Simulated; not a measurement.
Relaxed structures of Ti for which phonons were computed (DFPT at Γ and, for small cells, zone-boundary points). These are r2SCAN (plane waves to 500 eV, PAW, scalar-relativistic) values and carry that method's errors.

```
structure                                                   E − E(P6/mmm, hP3) (eV/atom)  V (Å³/atom)
----------------------------------------------------------  ----------------------------  -----------
P6₃/mmc, hP4, AFLOW prototype A_hP4_194_ac (A3', as in La)                          0.06        17.41
P6₃/mmc, hP2, hcp (Mg type)                                                         0.02        17.30
I4/mmm, tI2, AFLOW prototype A_tI2_139_a (A_a)                                      0.14        17.21
Fm-3m, cF4, fcc (Cu type)                                                           0.09        17.36
Im-3m, cI2, bcc (W type)                                                            0.15        17.21
```

Which of them are dynamically unstable at the sampled points?


- P6₃/mmc, hP4, AFLOW prototype A_hP4_194_ac (A3', as in La): nothing beyond 15i cm⁻¹
- P6₃/mmc, hP2, hcp (Mg type): nothing beyond 15i cm⁻¹
- I4/mmm, tI2, AFLOW prototype A_tI2_139_a (A_a): unstable, lowest mode about 160i cm⁻¹
- Fm-3m, cF4, fcc (Cu type): nothing beyond 15i cm⁻¹
- Im-3m, cI2, bcc (W type): unstable, lowest mode about 190i cm⁻¹

The lowest structure calculated, P6/mmm, hP3 (the omega phase, known for Ti from experiments under pressure), is not among these; it lies 0.02 eV/atom below the lowest of them. Probably no minimum, since a slightly shaken restart fell lower: I4/mmm, tI2, AFLOW prototype A_tI2_139_a (A_a) (by 0.12 eV/atom, to P6₃/mmc); Im-3m, cI2, bcc (W type) (by 0.14 eV/atom, to P6₃/mmc). Each run could gain symmetry but not lose that of its start, so entries can be saddle points. From databases, or of a type measured for this composition: P6₃/mmc, hP2, hcp (Mg type); Fm-3m, cF4, fcc (Cu type); Im-3m, cI2, bcc (W type); the others are generated cells (placed on structure types, drawn at random, substituted or restacked) that were not matched to a known phase here. The form found at ambient conditions, P6₃/mmc, hP2, hcp (Mg type), lies 0.02 eV/atom above the omega phase at this level. Energies are at zero temperature and pressure, without zero-point motion. The runs use different k-meshes, so differences are rounded accordingly. No spin polarisation in the result.
